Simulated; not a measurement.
Level: r2SCAN, no spin polarisation; 500 eV; 7×7×3 Γ-centred mesh; gaussian occupations (width 0.0256 eV); the program, fixed geometry.

Computed maps in the lattice plane spanned by a (left to right, 4.59 Å, 14 points from zero) and b (bottom to top, 4.59 Å, 14 points from zero), 120° apart, at height 0.250 along c. The fields are smooth PAW ones with compensation charges, not the true ones near nuclei.

Valence density. Digits on a logarithmic scale: 0 up to 0.03 e/Å³, each further digit a factor of 1.6, 9 from 1.3 e/Å³ up:
```
99555677655599
85568999865589
45689999865444
45899999854444
56999999654444
57999997544444
57999975444444
56888654444444
55665544444444
45554444444444
45544444444444
89844444444444
99944444444449
99844555554489
```

ELF. Ten even steps from '0' (0.05) to '9' (0.74):
```
44044333344044
30344565443034
04456776544000
54468986445313
53579975356666
43678763466666
43566534566665
43454345665665
54444566655666
54345666555666
00003666666663
34301666666610
44403665566304
14305544455034
```

Q: The cell is Mg₃Au. Which atoms lie within 0.2 Å of this plane, and where (fractions of a and b)?

A: Mg at (0.00, 0.00), Au at (0.33, 0.67). The whole cell:
```xyz
8
Lattice="4.5932 0.0000 0.0000 -2.2966 3.9778 0.0000 0.0000 0.0000 8.3514" Properties=species:S:1:pos:R:3 pbc="T T T"
Mg    0.0000    0.0000    2.0879
Mg    0.0000    0.0000    6.2636
Au   -0.0002    2.6520    2.0879
Au    2.2964    1.3258    6.2636
Mg   -0.0002    2.6520    4.8689
Mg    2.2964    1.3258    0.6932
Mg   -0.0002    2.6520    7.6583
Mg    2.2966    1.3262    3.4825
```

Origin: a known structure type with other elements, at an estimated volume, so it need not be a known compound.

Run time: the run behind this (8 atoms in its input) needed 2.3 min of wall time on one thread (processor not recorded). The program was a development build.
